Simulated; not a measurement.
# Mg3Pa (BiF3-type structure)

Computed with an electronic-structure code (plane waves, PAW, 420 eV cutoff): PBEsol, scalar-relativistic, collinear spin, Γ-centred 8×8×8 mesh, 0.05 eV Gaussian smearing. The datasets are the program's generated set soft_2.

```
Pa Mg
1.0
     0.00000    3.59625    3.59625
     3.59625    0.00000    3.59625
     3.59625    3.59625    0.00000
Pa Mg
1 3
Direct
  0.00000 0.00000 0.00000
  0.50000 0.50000 0.50000
  0.25000 0.25000 0.25000
  0.75000 0.75000 0.75000
```

The start was a prototype's sites filled with these elements, not a measured cell.

Magnetic state: ferromagnetic, site spin moments Pa 0.74 μB.

Cell and atoms are those of this level's equilibrium.

The cell has space group Fm-3m (read at 0.01 Å). In it the stress is -0.02, -0.02, -0.02, 0.00, 0.00, 0.00 GPa and the largest force component 0.000 eV/Å. Each change below starts from this cell, without further relaxation. Stress is in GPa, positive in compression, in the order xx, yy, zz, yz, xz, xy; energies are counted from the cell above and are free energies with the smearing's entropy, which match forces and stress in a metal.

**Question.** One atom was moved along a Cartesian axis, and these forces appeared. Which atom, and about how far?
| atom | Fx (eV/Å) | Fy | Fz |
| --- | --- | --- | --- |
| Pa1 | 0.000 | 0.278 | 0.000 |
| Mg2 | 0.000 | 0.094 | 0.000 |
| Mg3 | 0.000 | -0.003 | 0.000 |
| Mg4 | 0.000 | -0.368 | 0.000 |

**Answer.** Atom 4 (Mg) is moved by 0.08 Å along y; the energy changes by 14.7 meV per cell.

**Question.** A single strain component, atoms carried along, gave the stress -0.02, -0.02, -0.01, 0.00, 0.00, 0.59. Which component, and about how large?

**Answer.** An engineering strain of -1 % in xy; the energy changes by 1.7 meV per cell.

For elements this heavy, spin–orbit coupling would shift levels and gaps; it isn't included here. The run wasn't fully tested for a lower electronic state. Site moments are of spin, integrated over atomic spheres. No antiparallel order was tried.

Cost: 3 timed runs behind this (inputs of 4 atoms) took 25 to 32 s of wall time each, on 4 threads (processor not recorded). The program was a development build.
